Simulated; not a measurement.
## A vibration from a frozen displacement in Ta3Ru

Computed with DFT PBEsol, scalar-relativistic, plane waves, PAW. Cutoff 420 eV, Γ-centred 14×14×14 k-points, Gaussian smearing of 0.15 eV. Spin–orbit coupling is left out, which matters for the heavy elements here. No spin polarisation. Energies are free energies at this smearing, counted from the undisturbed cell; pressure is positive in compression.

The undisturbed cell (relaxed at this level; with this scan's settings it stands at 0.1 GPa; it needn't be the usual structure):

```
Ta Ru
1.0
     0.00000    3.19614    3.19614
     3.19614    0.00000    3.19614
     3.19614    3.19614    0.00000
Ta Ru
3 1
Direct
  0.25000 0.25000 0.25000
  0.75000 0.75000 0.75000
  0.50000 0.50000 0.50000
  0.00000 0.00000 0.00000
```

Every Ru atom is moved by x along the Cartesian unit vector (0.707, 0.707, 0.000); the cell and all other atoms stay fixed. The cell's volume is 65.30 Å³; the moved atoms weigh 101.070 u together and the others 542.844 u. Some rows repeat others by symmetry and weren't run.

```
  x (Å)  ΔE (meV/cell) total force on the moved atoms along the move (eV/Å) pressure (GPa)
-0.2000         218.55                                                2.1533          2.1812
-0.1750         167.93                                                1.8960          1.6987
-0.1500         123.77                                                1.6360          1.2803
-0.1250          86.17                                                1.3711          0.9254
-0.1000          55.26                                                1.1015          0.6348
-0.0750          31.13                                                0.8286          0.4082
-0.0500          13.85                                                0.5535          0.2460
-0.0250           3.46                                                0.2770          0.1485
 0.0000           0.00                                                0.0000          0.1159
 0.0250           3.46                                               -0.2770          0.1485
 0.0500          13.85                                               -0.5535          0.2460
 0.0750          31.13                                               -0.8286          0.4082
 0.1000          55.26                                               -1.1015          0.6348
 0.1250          86.17                                               -1.3711          0.9254
 0.1500         123.77                                               -1.6360          1.2803
 0.1750         167.93                                               -1.8960          1.6987
 0.2000         218.55                                               -2.1533          2.1812
```

Problem. What frequency belongs to this motion?

Solution. The force constant is k = −dF/dx = 11.082 eV/Å², from the parabola through x = -0.0250, 0 and 0.0250. In every cell the moved atoms swing against the rest, so the mass is μ = m₁m₂/(m₁ + m₂) = 85.206 u, and ν̃ = 521.5 cm⁻¹ × √(|k|/μ) = 188 cm⁻¹. 

Problem. How far does the harmonic law reach?

Solution. At x = -0.200 Å, kx²/2 = 221.64 meV against the computed 218.55 meV (-1.4 %): the well is still close to harmonic there.

Problem. The pressure changes with x². What does that say about the frequency under compression?

Solution. With E = k(V)x²/2, k ∝ V^(−2γ) and x scaling with the cell as V^(1/3), P − P0 = −∂E/∂V = (2γ − 2/3) ΔE/V. At x = 0.0500 Å, V(P − P0) = 65.30 × 0.13007 / 160.2 eV = 53.01 meV and ΔE = 13.85 meV, so γ = 1/3 + V(P − P0)/(2ΔE) = 2.25. This is the Grüneisen parameter of the motion under uniform scaling of the cell: shrinking the cell evenly by 1 % in volume raises the frequency by about 2.25 %.

In a metal these slopes depend on the k mesh and the smearing.

Cost: 9 of the runs behind this (PBEsol single point; inputs of 4 atoms) took 3.8 to 25 s of wall time each (median 24 s), on one thread of AMD EPYC 9R45 (Zen 5). Launch command: `dft run input.yaml --threads 1 --pin off --max-ram 2560MiB --backend cpu --events-out ev --progress --plain --runs-dir out`. The hosts were shared, so the times are rough. The program was a development build.
